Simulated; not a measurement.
Relaxed FeCo (CsCl type):

```xyz
2
Lattice="2.8388 0.0000 0.0000 0.0000 2.8388 0.0000 0.0000 0.0000 2.8388" Properties=species:S:1:pos:R:3 pbc="T T T"
Fe     0.0000     0.0000     0.0000
Co     1.4194     1.4194     1.4194
```

Computed with r2SCAN (plane waves to 500 eV, PAW, scalar-relativistic). k mesh 13×13×13 (Γ-centred), Fermi-Dirac smearing 0.05 eV. With partly filled bands, energies and forces of such displacements shift with the k mesh and the smearing. On this mesh the relaxed cell isn't quite at rest: it carries a pressure of 0.1 GPa (compression positive) at the zero of the scan. FeCo was relaxed with its symmetry unable to fall. Relaxed FeCo ends ferromagnetic. The PAW data are the program's earlier set. The magnetic order is the one the run started from; other orders were not tried.

One atom of the cell was then moved (with its periodic images), all else fixed, and the forces (eV/Å) came out as:

| atom | Fx | Fy | Fz |
|---|---|---|---|
| Fe1 | -1.589 | -1.589 | -1.589 |
| Co2 | 1.589 | 1.589 | 1.589 |

With two atoms only their relative shift counts; take Co2 as fixed.

**Question.** Which atom was moved, and by which vector (Å)?

**Answer.** Fe1, by (0.17, 0.17, 0.17), 0.30 Å in all.

(For displaced atoms, the force is minus the slope of the energy, and its curvature is a force constant, which sets phonon frequencies.)
